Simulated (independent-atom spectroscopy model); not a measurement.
# Ion backscattering of Hf₉SiMo₄

Material: Hf₉SiMo₄, density 11.864 g/cm³ (from a DFT-relaxed cell). Calculated for a thin film: kinematic factor at the mean atomic weight, Rutherford cross section in the laboratory frame with L'Ecuyer screening, area = atoms × cross section. Energy loss, isotope splitting and nuclear resonances are left out, resolution is ideal, and atoms about as light as the ion give no peak.

Input settings:

```yaml
task: "rbs"
elements: ["Hf", "Si", "Mo"]
counts: [9, 1, 4]
density: 11.864   # g/cm^3
ion: "H"
ion_energy: 0.1   # MeV
scattering_angle: 150   # deg
```

Conditions: 0.1 MeV ¹H ions, scattering angle 150°.

```
energy (keV)  assignment  relative intensity  kinematic factor  cross section (b/sr)
        87.5          Si                0.48            0.8747                  28.6
        96.2          Mo                16.5            0.9616                   244
        97.9          Hf               100.0            0.9792                   658
```

Question: How do the shares of the listed intensity compare with the atomic fractions?

Answer: Hf: 85.5 % of the intensity, 64.3 % of the atoms; Mo: 14.1 % of the intensity, 28.6 % of the atoms; Si: 0.4 % of the intensity, 7.1 % of the atoms. The Rutherford cross section grows roughly as Z².
